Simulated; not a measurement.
**From formation energies to a reaction energy: TaAl4**

All numbers below come from DFT PBE, scalar-relativistic, plane waves, PAW. Settings: cutoff 420 eV, Γ-centred meshes spaced at most about 0.3 Å⁻¹, and about 0.25 Å⁻¹ or finer for metals (2π included), Gaussian smearing. No spin polarisation.

The zero of energy is the elements' standard structures at the same level; no fitted shifts are applied.

These are static total energies at zero pressure. These runs have no spin–orbit coupling, which can matter for Ta.

A trial structure of TaAl4 (reached from: SmAl4 type (I4/mmm); relaxed: space group I4/mmm (No. 139), a = 3.638 Å, c = 13.332 Å) has a formation energy of 0.311 eV/atom. At its composition the lowest mixture among the elements and 3 reference phases computed alike (others may be missing) consists of these:

| phase | source | ΔE_f (eV/atom) |
| --- | --- | --- |
| Al (solid) | element | 0.000 |
| TaAl3 (I4/mmm) | COD | -0.314 |

Task: Write the balanced decomposition and find its energy per atom, per formula unit and per mole of formula units.

Result: Balancing Ta and Al gives TaAl4 → Al + TaAl3. The left side holds 5 atoms, and the products take 1/5 (Al) and 4/5 (TaAl3) of them. The mixture therefore lies at 1/5 × (0.000) + 4/5 × (-0.314) = -0.251 eV/atom. The reaction energy is -0.251 − (0.311) = -0.562 eV/atom. Times 5 atoms that is -2.810 eV per TaAl4, and times 96.485 it is -271 kJ per mole of TaAl4. Decomposition is downhill, so the trial structure is unstable against this mixture.
